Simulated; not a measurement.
Input:

Relaxed ZrSe₂ (CdI2 type):

```yaml
crystal:
  lattice:
    - [3.78852, 0.00000, 0.00000]
    - [-1.89426, 3.28095, 0.00000]
    - [0.00000, 0.00000, 6.18210]
  atoms:
    - { symbol: Zr, position: [0.00000, 0.00000, 0.00000] }
    - { symbol: Se, position: [0.33333, 0.66667, 0.25371] }
    - { symbol: Se, position: [0.66667, 0.33333, 0.74629] }
```

In this cell atom 3 (Se, nearest neighbour Zr at 2.692 Å; its periodic images, 3.8 Å or more away, move with it) is moved by s along Cartesian z, unit vector (0.000, 0.000, 1.000); all other atoms and the cell stay fixed.

These are r2SCAN+rVV10 (plane waves to 500 eV, PAW, scalar-relativistic) values and carry that method's errors. k mesh 8×8×5 (Γ-centred), Fermi-Dirac smearing 0.05 eV. E stands for the smeared free energy. As the smearing reaches across the gap at some points, energies and forces of such displacements shift with the k mesh and the smearing. ZrSe2 is run without spin polarisation. ZrSe2 was relaxed with its symmetry unable to fall. The zero of ΔE is the undisplaced structure.

The scan covers s from -0.810 to 0.810 Å in 11 points.

Problem. Is this a single well or a double well?

Solution. A single well with its minimum at or next to zero displacement.

Problem. Is the energy the same for displacements of ±0.810 Å, and if not, which side lies higher?

Solution. Not even: the positive side lies higher at ±0.810 Å. With its periodic images moving along, the atom's site symmetry in this cell is 3m..

Problem. What force acts on the atom along the line at s = -0.810 Å?

Solution. 4.33 eV/Å.

Problem. What is the force constant k = d²E/ds² of this move at s = 0?

Solution. 8.91 eV/Å².

(For displaced atoms, the force is minus the slope of the energy, and its curvature is a force constant, which sets phonon frequencies.)
